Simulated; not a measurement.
MgSnO3 (cubic perovskite, Pm-3m) at seven volumes, LDA (plane waves, PAW), scaled uniformly. One row is withheld.

| V (Å³/atom) | P (GPa) |
|---|---|
| 11.222 | 20.83 |
| 11.592 | 12.71 |
| 11.962 | ? |
| 12.332 | 0.01 |
| 12.702 | -4.93 |
| 13.072 | -9.10 |
| 13.442 | -12.62 |

Q: Fit the shown pressures and predict the withheld one.

A: Third-order Birch–Murnaghan: P = (3/2)B₀(x^(7/2) − x^(5/2))[1 + (3/4)(B′ − 4)(x − 1)] with x = (V₀/V)^(2/3). Least squares on the six rows gives V₀ = 12.332 Å³/atom, B₀ = 178.2 GPa, B′ = 4.54. At V = 11.962, x = 1.0205 and P = 5.82 GPa. The run itself gave 5.83 GPa.

A made-up cell: these elements were put on the sites of a structure type; neither database checked (COD, Materials Project) lists it. Whether it is the stable phase at ambient conditions was not checked. The cell was relaxed with LDA under the symmetry of its start. At this level the phase is dynamically unstable (imaginary phonons). Scalar-relativistic: spin–orbit coupling is off unless named, which matters more the heavier the elements.

Potentials: the earlier of the program's two PAW sets. The files were generated under PBE; for other functionals the program regenerates the frozen cores, and for LDA and PBEsol the local potential too.
